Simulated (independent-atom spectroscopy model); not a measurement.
**Ion backscattering of Rb₂InHgBr₆**

Material: Rb₂InHgBr₆, density 4.368 g/cm³ (from a DFT-relaxed cell). Calculated for a thin film: kinematic factor at the mean atomic weight, Rutherford cross section in the laboratory frame with L'Ecuyer screening, area = atoms × cross section. Energy loss, isotope splitting and nuclear resonances are left out, resolution is ideal, and atoms about as light as the ion give no peak.

Input settings:

```yaml
task: "rbs"
elements: ["Rb", "In", "Hg", "Br"]
counts: [2, 1, 1, 6]
density: 4.368   # g/cm^3
ion: "H"
ion_energy: 0.3   # MeV
scattering_angle: 120   # deg
```

Conditions: 0.3 MeV ¹H ions, scattering angle 120°.

```
energy (keV)  assignment  relative intensity  kinematic factor  cross section (b/sr)
       288.9          Br               100.0            0.9629                  30.8
       289.6          Rb                37.2            0.9653                  34.3
       292.2          In                32.3            0.9740                  59.6
       295.5          Hg                83.7            0.9850                   155
```

Q: How do the shares of the listed intensity compare with the atomic fractions?

A: Br: 39.5 % of the intensity, 60.0 % of the atoms; Hg: 33.1 % of the intensity, 10.0 % of the atoms; Rb: 14.7 % of the intensity, 20.0 % of the atoms; In: 12.8 % of the intensity, 10.0 % of the atoms. The Rutherford cross section grows roughly as Z².
